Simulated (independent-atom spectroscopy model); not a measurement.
Simulated ion backscattering from a thin film (Rutherford cross sections with L'Ecuyer screening, mean atomic weights, no energy loss or resonances); ideal resolution, and atoms about as light as the ion give no peak. Conditions: 2 MeV ⁴He ions, scattering angle 165°.

Q: Every element of the compound shows at least one peak. Which elements are present, and in what ratio?

```
energy (keV)  relative intensity
         512                0.55
        1501                35.3
        1697               100.0
```

In this model the signal per atom, relative to the largest, is 0.0164 for the peak at 512, 0.353 for the peak at 1501, 1.00 for the peak at 1697.

A: Mn₃Mo₃C. Assignments: 512 C, 1501 Mn, 1697 Mo. Intensity over signal per atom gives C 0.55/0.0164 ≈ 33, Mn 35.3/0.353 ≈ 100, Mo 100.0/1.00 ≈ 100, in the ratio 1 : 3 : 3.
